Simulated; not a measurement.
Here is the system:

InP:
```cif
data_InP
_chemical_formula_sum 'P1 In1'
_space_group_name_H-M_alt 'P 1'
_space_group_IT_number 1
_cell_length_a 4.17662
_cell_length_b 4.17662
_cell_length_c 4.17662
_cell_angle_alpha 60.000
_cell_angle_beta 60.000
_cell_angle_gamma 60.000
loop_
_space_group_symop_operation_xyz
  'x, y, z'
loop_
_atom_site_label
_atom_site_type_symbol
_atom_site_fract_x
_atom_site_fract_y
_atom_site_fract_z
_atom_site_occupancy
P1 P 0.75000 0.75000 0.75000 1
In1 In 0.00000 0.00000 0.00000 1
```

This is the r²SCAN-relaxed structure.

Question: All from DFT-r²SCAN with PAW potentials, unless another level is named. Predict the Bader charges.

Answer: P -0.97, In +0.97 e.

Space group F-43m (zinc blende). Symmetry was held in the r²SCAN relaxation; of distortions, only those at the zone centre were tested.

Potentials: the later of the program's two PAW sets.
